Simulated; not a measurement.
A run. Input:

Input:
```yaml
crystal:
  lattice:
    - [0.0, 3.4959945008, 3.4959945008]
    - [3.4959945008, 0.0, 3.4959945008]
    - [3.4959945008, 3.4959945008, 0.0]
  atoms:
    - { symbol: Sb, position: [0.0, 0.0, 0.0] }
    - { symbol: Sb, position: [0.25, 0.25, 0.25] }
kpoints:
  mp_grid: { grid: [10, 10, 10] }
  band_path:
    path:
      - [[0.0, 0.0, 0.0], [0.5, 0.0, 0.5], [0.625, 0.25, 0.625]]  # Γ-X-U
      - [[0.375, 0.375, 0.75], [0.0, 0.0, 0.0], [0.5, 0.5, 0.5], [0.5, 0.25, 0.75], [0.5, 0.0, 0.5]]  # K-Γ-L-W-X
    npoints: 18
basis: { xc_grid: 2 }
hamiltonian:
  xc: pbe
  pseudopotentials: { kind: paw }
scf:
  n_extra_bands: 8
  convergence: { dr2_threshold: 0.0000000001 }
  occupations: { method: gaussian, width: 0.05 }
checkpoint: { write: metal.run }
output:
  forces: true
  stress: true
  eigenvalues: true
  cutoff_correction: 700 eV
  dos:
    e_range: [-15.0, 12.0]
    de: 0.05
    nscf_kmesh: { grid: [15, 15, 15] }
    projected: { site_lists: { cell: [Sb] } }
```

Output (shortened):

```
Pseudopotential: Sb, paw, valence charge 15
Functional definition: PBE
Crystal: 2 atoms, lattice volume = 85.456 Å³
Basis set: ecut = 420 eV, 1687 PW (Γ), exchange–correlation on 72×72×72 points (8 copies of the dense FFT grid, shifted against one another)
Bands: 23, of which v1, the nominal top of the filled ones, is band 15 counted from 1 (14 counted from 0)
Symmetry: 48 space group operations
Space group: Fd-3m (ITA 227), of the structure as read, at distance tolerance 4.4e-5 Å
k-points: 47 of 1000
SCF iter   1: F=—  HF=-12968.359733 eV  |F-HF|=—  |Δ(HF+E_count)|=         —  Δρ=8.18e-4  dr2=7.99e-4  ethr=1.77e-3  ⟨swp⟩=7.4  Hψ=5984  notcnv=0  defer=22
preconditioner: auto → LDOS
SCF iter   2: F=—  HF=-12968.358996 eV  |F-HF|=—  |Δ(HF+E_count)|=   7.36e-4  Δρ=7.31e-4  dr2=2.62e-4  ethr=2.66e-6  ⟨swp⟩=2.4  Hψ=2449  notcnv=0  defer=101
SCF iter   3: F=—  HF=-12968.358866 eV  |F-HF|=—  |Δ(HF+E_count)|=   1.30e-4  Δρ=1.08e-4  dr2=3.16e-5  ethr=8.75e-7  ⟨swp⟩=2.0  Hψ=1686  notcnv=0  defer=101
SCF iter   4: F=—  HF=-12968.358869 eV  |F-HF|=—  |Δ(HF+E_count)|=   2.76e-6  Δρ=7.75e-5  dr2=5.55e-6  ethr=1.05e-7  ⟨swp⟩=2.0  Hψ=1203  notcnv=0  defer=101
SCF iter   5: F=—  HF=-12968.358866 eV  |F-HF|=—  |Δ(HF+E_count)|=   2.69e-6  Δρ=1.27e-5  dr2=2.41e-7  ethr=1.85e-8  ⟨swp⟩=2.3  Hψ=1648  notcnv=0  defer=101
SCF iter   6: F=—  HF=-12968.358866 eV  |F-HF|=—  |Δ(HF+E_count)|=   2.53e-7  Δρ=2.41e-6  dr2=3.76e-9  ethr=8.02e-10  ⟨swp⟩=2.0  Hψ=1687  notcnv=0  defer=101
SCF iter   7: F=-12968.358866 eV  HF=-12968.358866 eV  |F-HF|=8.73e-11  |Δ(HF+E_count)|=   9.22e-9  Δρ=4.33e-7  dr2=9.49e-11  ethr=1.00e-12  ⟨swp⟩=9.6  Hψ=5820  notcnv=0
SCF 1 converged in 7 iterations: F = -12968.358866 eV  dr2 = 9.49e-11
NSCF: frozen V_eff on 110 k-points
NSCF: frozen V_eff on 120 k-points
SCF converged after 7 iterations
Free energy (F): -12968.358866 eV
Harris-Foulkes:  -12968.358866 eV  (|F-HF|=8.73e-11)
Internal energy: -12968.355297 eV  (E = F + TS)
E sigma→0 (E₀):  -12968.357082 eV
Entropy (-TS):   -0.003569 eV (-1.784 meV/atom)
Estimated correction to a cutoff of 700 eV: -0.002751 eV
Fermi energy:    5.767873 eV
--- Per-component energies (eV) ---
  E_band       = -457.004301
  E_kinetic    = 411.662881
  E_local      = -3949.460826  (includes V_loc(G=0)·N_el)
  E_nonlocal   = 722.868706
  E_hartree    = 1766.995139
  E_xc         = -275.449026
  E_vxc        = -190.357401  (∫ρ·V_xc dr)
  E_paw        = -9148.858978  (= ΣΔE_a)
  E_vpaw       = -985.707352  (= ΣTr[D̂ρ^β])
  E_aug_tail   = -0.000003  (compensation charges beyond the density's cutoff)
  E_ewald      = -2496.113190
  E_smearing   = -0.003569  (= −TS)
  E_closure    = 0.000000  (closes the sum)
  Σ components = -12968.358866   (vs F -12968.358866, Δ=0.00e0)
  [band-id]    e_kinetic+e_local+e_nonlocal+2·e_hartree+e_vxc+e_vpaw+e_augmentation_tail = -457.003717   (vs E_band -457.004301, Δ=5.84e-4)
--- Forces (eV/Å), atoms counted from 1 ---
  atom   1  Sb     0.00000000     0.00000000     0.00000000
  atom   2  Sb     0.00000000     0.00000000     0.00000000
  max |Σ_I F_I| component: 2.59e-16 eV/Å
--- Stress (GPa, compression-positive) ---
        0.000254       0.000000       0.000000
        0.000000       0.000254       0.000000
        0.000000       0.000000       0.000254
  P = ⅓ Tr σ = 0.0003 GPa (0.003 kbar)
--- Band table (eV; the first three rows and the last of 47) ---
  k-point 0: bands = ["-23.3212", "-23.3212", "-23.3212", "-23.2981", "-23.2981", "-23.2182", "-23.2182", "-23.2073", "-23.2073", "-23.2073", "-5.5805", "0.4457", "4.0939", "4.0939", "4.0939", "6.3734", "6.3734", "6.3734", "9.8025", "12.2909", "12.2909", "13.4262", "13.4262"]
  k-point 1: bands = ["-23.3229", "-23.3229", "-23.3202", "-23.2958", "-23.2958", "-23.2213", "-23.2213", "-23.2084", "-23.2048", "-23.2048", "-5.5124", "0.1630", "3.9882", "3.9882", "4.1059", "6.5275", "6.5275", "6.5493", "10.1408", "11.9525", "11.9525", "13.1492", "14.0481"]
  k-point 2: bands = ["-23.3262", "-23.3262", "-23.3175", "-23.2909", "-23.2909", "-23.2266", "-23.2266", "-23.2111", "-23.2007", "-23.2007", "-5.3150", "-0.5027", "3.7602", "3.7602", "4.0179", "6.8661", "6.8661", "7.1609", "10.8558", "11.6498", "11.6498", "12.8724", "15.2249"]
  k-point 46: bands = ["-23.3400", "-23.3400", "-23.2768", "-23.2768", "-23.2586", "-23.2586", "-23.2463", "-23.2463", "-23.1860", "-23.1860", "-3.4255", "-3.4255", "2.2403", "2.2403", "6.4373", "6.4373", "8.6241", "8.6241", "11.8589", "11.8589", "13.9435", "13.9435", "16.8756"]
```

Cost: about 21 core-seconds (a rough figure) on shared cores.

The start of the workflow was typed in or built on a structure type; neither database checked (COD, Materials Project) lists it. It is not the phase usual at ambient conditions (space group No. 166). The cell was relaxed with PBE under the symmetry of its start; whether a distortion lowers the energy is not shown. Spin–orbit coupling is left out wherever it is not named.

Potentials: the later of the program's two PAW sets.

The program is a plane-wave DFT code.
